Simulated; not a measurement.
BeO in space group P6_3mc (No. 186; Pearson symbol hP12) at seven volumes, the unnamed program at the PBEsol level (PAW), shape and atoms relaxed at each. One row is withheld.

| V (Å³/atom) | P (GPa) | gap on the k-mesh (eV) |
|---|---|---|
| 6.240 | 24.41 | 7.52 |
| 6.446 | 15.07 | 7.44 |
| 6.652 | ? | ? |
| 6.857 | -0.02 | 7.29 |
| 7.063 | -6.10 | 7.17 |
| 7.269 | -11.38 | 6.88 |
| 7.475 | -15.97 | 6.61 |

Task: Fit the shown pressures and predict the withheld one.

Result: P = (3/2)B₀(x^(7/2) − x^(5/2))[1 + (3/4)(B′ − 4)(x − 1)] with x = (V₀/V)^(2/3). Least squares on the six rows gives V₀ = 6.857 Å³/atom, B₀ = 217 GPa, B′ = 3.73. At V = 6.652, x = 1.0204 and P = 6.97 GPa. The run itself gave 6.99 GPa.

Task: Do the same for the gap.

Result: A parabola in y = ln(V/V₀) gives E_g = 7.30 + (-5.1)y + (-32)y² eV; at y = -0.0304 that is 7.42 eV. The run gave 7.37 eV, so one smooth curve does not hold; the edges may move to other bands or points.

The cell is a constructed one: a structure type filled with these elements. Its sites differ from those of the usual phase in this space group: another stacking or structure type. The cell was relaxed with PBEsol under the symmetry of its start; of distortions, only those at the zone centre were tested.

Potentials: the later of the program's two PAW sets.
